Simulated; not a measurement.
A run. Input:

Input:
```yaml
crystal:
  lattice:
    - [2.9190152307, 0.0, 0.0]
    - [-1.4595076154, 2.5279413438, 0.0]
    - [0.0, 0.0, 4.8229788215]
  atoms:
    - { symbol: Ga, position: [0.3333333333, 0.6666666667, 0.75] }
    - { symbol: Ga, position: [0.6666666667, 0.3333333333, 0.25] }
kpoints:
  mp_grid: { grid: [12, 12, 6] }
  band_path:
    path:
      - [[0.0, 0.0, 0.0], [0.5, 0.0, 0.0], [0.3333333333, 0.3333333333, 0.0], [0.0, 0.0, 0.0], [0.0, 0.0, 0.5], [0.5, 0.0, 0.5], [0.3333333333, 0.3333333333, 0.5], [0.0, 0.0, 0.5]]  # Γ-M-K-Γ-A-L-H-A
      - [[0.5, 0.0, 0.5], [0.5, 0.0, 0.0]]  # L-M
      - [[0.3333333333, 0.3333333333, 0.5], [0.3333333333, 0.3333333333, 0.0]]  # H-K
    npoints: 8
basis: { xc_grid: 2 }
hamiltonian:
  xc: pbesol
  pseudopotentials: { paw: { folder: ./paw }, kind: paw_fr }
magnetization: { noncollinear: true, spin_orbit: true }
scf:
  n_extra_bands: 12
  convergence: { dr2_threshold: 0.0000000001 }
  occupations: { method: gaussian, width: 0.05 }
output: { eigenvalues: true }
```

Output (shortened):

```
Pseudopotential: Ga, paw, valence charge 13
Functional definition: PBEsol
non-collinear run that drives no moment, with spin-orbit …
Crystal: 2 atoms, lattice volume = 35.589 Å³
Basis set: ecut = 420 eV, 701 PW (Γ), exchange–correlation on 40×40×72 points (8 copies of the dense FFT grid, shifted against one another)
Bands: 38, of which v1, the nominal top of the filled ones, is band 26 counted from 1 (25 counted from 0)
Symmetry: 24 space group operations + 24 with time reversal
k-points: 76 of 864
Projection manifold: j_resolved (fully-relativistic pseudo-atomic orbitals)
SCF iter   1: F=—  HF=-7486.548763 eV  |F-HF|=—  |Δ(HF+E_count)|=         —  Δρ=2.10e-2  dr2=1.36e-1  dr2_m=0.00e0 (ungated)  ethr=3.10e-3  |M|=0.00e0 ∫|m|=0.00e0 μB  |m|>n=0.0e0 m-floor=0.0e0 τ_xc=0.0e0  β_m=0.30  ⟨swp⟩=6.3  Hψ=6813  notcnv=0  defer=82
preconditioner: auto → none
SCF iter   2: F=—  HF=-7486.505337 eV  |F-HF|=—  |Δ(HF+E_count)|=   4.34e-2  Δρ=1.52e-2  dr2=4.85e-2  dr2_m=0.00e0 (ungated)  ethr=5.24e-4  |M|=0.00e0 ∫|m|=0.00e0 μB  |m|>n=0.0e0 m-floor=0.0e0 τ_xc=0.0e0  β_m=0.47  ⟨swp⟩=3.0  Hψ=2963  notcnv=0  defer=436
SCF iter   3: F=—  HF=-7486.499637 eV  |F-HF|=—  |Δ(HF+E_count)|=   5.70e-3  Δρ=5.70e-3  dr2=3.49e-3  dr2_m=0.00e0 (ungated)  ethr=1.86e-4  |M|=0.00e0 ∫|m|=0.00e0 μB  |m|>n=0.0e0 m-floor=0.0e0 τ_xc=0.0e0  β_m=0.60  ⟨swp⟩=2.3  Hψ=2433  notcnv=0  defer=436
SCF iter   4: F=—  HF=-7486.501271 eV  |F-HF|=—  |Δ(HF+E_count)|=   1.63e-3  Δρ=3.52e-4  dr2=2.00e-5  dr2_m=0.00e0 (ungated)  ethr=1.34e-5  |M|=0.00e0 ∫|m|=0.00e0 μB  |m|>n=0.0e0 m-floor=0.0e0 τ_xc=0.0e0  β_m=0.73  ⟨swp⟩=2.1  Hψ=2108  notcnv=0  defer=436
SCF iter   5: F=—  HF=-7486.501253 eV  |F-HF|=—  |Δ(HF+E_count)|=   1.76e-5  Δρ=3.49e-4  dr2=2.42e-5  dr2_m=0.00e0 (ungated)  ethr=7.71e-8  |M|=0.00e0 ∫|m|=0.00e0 μB  |m|>n=0.0e0 m-floor=0.0e0 τ_xc=0.0e0  β_m=0.72  ⟨swp⟩=2.0  Hψ=2244  notcnv=0  defer=436
SCF iter   6: F=—  HF=-7486.501241 eV  |F-HF|=—  |Δ(HF+E_count)|=   1.20e-5  Δρ=1.61e-5  dr2=4.77e-8  dr2_m=0.00e0 (ungated)  ethr=7.71e-8  |M|=0.00e0 ∫|m|=0.00e0 μB  |m|>n=0.0e0 m-floor=0.0e0 τ_xc=0.0e0  β_m=0.78  ⟨swp⟩=2.0  Hψ=2204  notcnv=0  defer=436
SCF iter   7: F=—  HF=-7486.501242 eV  |F-HF|=—  |Δ(HF+E_count)|=   4.27e-7  Δρ=2.94e-6  dr2=1.65e-9  dr2_m=0.00e0 (ungated)  ethr=1.84e-10  |M|=0.00e0 ∫|m|=0.00e0 μB  |m|>n=0.0e0 m-floor=0.0e0 τ_xc=0.0e0  β_m=0.89  ⟨swp⟩=2.0  Hψ=2172  notcnv=0  defer=436
SCF iter   8: F=-7486.501242 eV  HF=-7486.501242 eV  |F-HF|=1.73e-11  |Δ(HF+E_count)|=  4.43e-10  Δρ=2.59e-7  dr2=1.36e-11  dr2_m=0.00e0 (ungated)  ethr=1.00e-12  |M|=0.00e0 ∫|m|=0.00e0 μB  |m|>n=0.0e0 m-floor=0.0e0 τ_xc=0.0e0  ⟨swp⟩=8.0  Hψ=5889  notcnv=0
SCF 1 converged in 8 iterations: F = -7486.501242 eV  dr2 = 1.36e-11
NSCF: frozen V_eff on 75 k-points
SCF converged after 8 iterations
Magnetization: |M| = 0.0000 μB,  M = (+0.0000, +0.0000, +0.0000) μB
Absolute magnetization: 0.0000 μB (∫|m|)
  site 0: m = (+0.0000, +0.0000, +0.0000) μB, |m| = 0.0000 μB  (R = 1.20 Å)
  site 1: m = (+0.0000, +0.0000, +0.0000) μB, |m| = 0.0000 μB  (R = 1.20 Å)
Free energy (F): -7486.501242 eV
Harris-Foulkes:  -7486.501242 eV  (|F-HF|=1.73e-11)
Internal energy: -7486.499730 eV  (E = F + TS)
E sigma→0 (E₀):  -7486.500486 eV
Entropy (-TS):   -0.001512 eV (-0.756 meV/atom)
Fermi energy:    10.311740 eV
--- Per-component energies (eV) ---
  E_band       = -53.819700
  E_kinetic    = 223.000828
  E_local      = -2435.316571  (includes V_loc(G=0)·N_el)
  E_nonlocal   = -192.646239
  E_hartree    = 1627.706170
  E_xc         = -127.419140
  E_vxc        = -113.966377  (∫ρ·V_xc dr)
  E_paw        = -3891.451857  (= ΣΔE_a)
  E_vpaw       = -790.303021  (= ΣTr[D̂ρ^β])
  E_aug_tail   = -0.000386  (compensation charges beyond the density's cutoff)
  E_ewald      = -2692.103944
  E_core_change = 1.731408  (= ΣΔE_core)
  E_smearing   = -0.001512  (= −TS)
  E_closure    =  0.000000  (closes the sum)
  Σ components = -7486.501242   (vs F -7486.501242, Δ=0.00e0)
  [band-id]    e_kinetic+e_local+e_nonlocal+2·e_hartree+e_vxc+e_vpaw+e_augmentation_tail = -53.819426   (vs E_band -53.819700, Δ=2.75e-4)
--- Band table (eV; the first three rows and the last of 76) ---
  k-point 0: bands = ["-4.7465", "-4.7465", "-4.7401", "-4.7401", "-4.7393", "-4.7393", "-4.7357", "-4.7357", "-4.3130", "-4.3130", "-4.2906", "-4.2906", "-4.2871", "-4.2871", "-4.2404", "-4.2404", "-4.2344", "-4.2344", "-4.1165", "-4.1165", "-1.1221", …
  k-point 1: bands = ["-4.7435", "-4.7435", "-4.7417", "-4.7417", "-4.7381", "-4.7381", "-4.7357", "-4.7357", "-4.3237", "-4.3237", "-4.2997", "-4.2997", "-4.2734", "-4.2734", "-4.2309", "-4.2309", "-4.2277", "-4.2277", "-4.1237", "-4.1237", "-0.9384", …
  k-point 2: bands = ["-4.7438", "-4.7438", "-4.7384", "-4.7384", "-4.7371", "-4.7371", "-4.7342", "-4.7342", "-4.3327", "-4.3327", "-4.3199", "-4.3199", "-4.2485", "-4.2485", "-4.2226", "-4.2226", "-4.2059", "-4.2059", "-4.1440", "-4.1440", "-0.3824", …
  k-point 75: bands = ["-4.7489", "-4.7489", "-4.7340", "-4.7340", "-4.6961", "-4.6961", "-4.6892", "-4.6892", "-4.3293", "-4.3293", "-4.2795", "-4.2795", "-4.2262", "-4.2262", "-4.2045", "-4.2045", "-4.1802", "-4.1802", "-4.1314", "-4.1314", "7.9532", …
```

Cost: around 30 core-seconds (rough) on shared cores.

Space group P6_3/mmc (hcp (Mg type)). The start of the workflow was typed in or built on a structure type; neither database checked (COD, Materials Project) lists it. It is not the phase usual at ambient conditions (space group No. 64). The PBEsol relaxation kept the symmetry of its start. At this level the phase is mechanically unstable.

Potentials: the earlier of the program's two PAW sets. The files were generated under PBE; for other functionals the program regenerates the frozen cores, and for LDA and PBEsol the local potential too.

The program is a plane-wave DFT code.
